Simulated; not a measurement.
Ti (P6/mmm), relaxed with LDA (plane waves, PAW): a = b = 4.4508 Å, c = 2.7707 Å, α = β = 90.00°, γ = 120.00°.

Q: The same phase is relaxed and computed with PBEsol in the same code. What is the cell now?

A: a = b = 4.5146 Å, c = 2.7993 Å, α = β = 90.00°, γ = 120.00°.

Not the usual ambient phase: Ti, P6/mmm (Ti on 1a, Ti on 2d). All cells were relaxed under the symmetry of their starts (and spin orders); stability against distortions was not tested throughout. Rows with no word on spin ran without spin polarisation.

Potentials: the later of the program's two PAW sets.

The program is a plane-wave DFT code.
